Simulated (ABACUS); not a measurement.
Consider a self-consistent single point of Au (Fm-3m, 4 atoms in the cell; from Materials Project mp-81, changed as shown).

```yaml
crystal:
  lattice:
    - [4.25472, 0.00000, 0.00000]
    - [0.00000, 4.25472, 0.00000]
    - [0.00000, 0.00000, 4.25472]
  atoms:
    - { symbol: Au, position: [0.00000, 0.00000, 0.00000] }
    - { symbol: Au, position: [0.00000, 0.50000, 0.50000] }
    - { symbol: Au, position: [0.50000, 0.00000, 0.50000] }
    - { symbol: Au, position: [0.50000, 0.50000, 0.00000] }
```

Computed with PBE, numerical atomic orbitals TZDP (confined pseudo-atomic orbitals with Gaussian additions; energy shift 0.01 Ry), PseudoDojo 0.5 standard norm-conserving PBE (tails mended) pseudopotentials in ABACUS.

ABACUS settings:

- basis = TZDP numerical atomic orbitals, energy shift 0.01 Ry
- KPT = Gamma 12 12 12 0 0 0
- basis_type = lcao
- dft_functional = PBE
- ecutwfc = 100 Ry
- smearing_method = fd
- smearing_sigma = 0.00367493 Ry
- potentials = PseudoDojo 0.5 standard norm-conserving PBE (tails mended)
- symmetry = 1
- symmetry_prec = 1e-05
- ks_solver = genelpa
- scf_nmax = 100
- scf_thr = 1.0e-06
- mixing_type = broyden

Results:

```
Item                                                       Value
------------------------------------------------  --------------
Number of valence electrons                                   76
Number of bands                                               48
Number of k-points after the program's reduction              84
Size of the basis                                            156
Number of SCF iterations                                       7
Free energy E − TS                                -16130.3082 eV
Fermi level (on the code's own zero)                    17.49 eV
Pressure                                               -7.64 GPa
```

Stress (GPa, positive for compression):
```
-7.64   0.00   0.00
 0.00  -7.64   0.00
 0.00   0.00  -7.64
```

For comparison: a first run was changed to give this one (lattice scaled by 1.02), and from it to this one the free energy rises by 32.6 meV/atom and the pressure goes from -1.29 to -7.64 GPa.

The atom-centred basis is finite, which shifts total energies and pressures against plane waves. The structure comes from a collection of computed structures, made at another level of theory; the collection holds predicted forms beside known ones.

Cost on one core: very roughly 23 core-seconds.

The atomic orbitals were generated for these runs; they are not ABACUS's published sets and were checked against plane waves on a few crystals only.

“Tails mended”: in these copies of the files the far tail of each local potential was reset to the Coulomb form.
